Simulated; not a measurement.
**Find the missing element**

Cell vectors (Å):

```
 2.0053  1.1578  6.3822
-2.0053  1.1578  6.3822
 0.0000 -2.3156  6.3822
```

| atom | a | b | c |
| --- | --- | --- | --- |
| X | 0.5000 | 0.5000 | 0.5000 |
| Y | 0.0000 | 0.0000 | 0.0000 |
| Se | 0.7518 | 0.7518 | 0.7518 |
| Se | 0.2482 | 0.2482 | 0.2482 |

The calculation used PBEsol, PAW on the program's default frozen-core files (fitted under PBE), scalar-relativistic. k mesh 6×6×6, strains of ±0.005, fixed occupations.

Elastic constants of a crystal by Kohn-Sham DFT: slopes of the stress over finite engineering strains of the given cell, Voigt indices, Cartesian axes as in the cell vectors.

```csv
index,elastic (GPa)
11,100.4
12,27.6
13,23.1
14,-0.3
33,68.7
44,21.9
```

All X atoms are one element. Which one was computed?

Li; the crystal is LiYSe₂ (R-3m, a database entry that needn't be its stable phase).

Known limits: frozen-core PAW files fitted under PBE, their cores solved anew for the functional of the run.

Time and hardware: the PBEsol elastic-constant run behind this (4 atoms in its input) took 97 s (wall time) on 2 threads of Arm Neoverse V1, with a peak memory of 0.54 GiB. The host was shared with other jobs. The program was a development build.
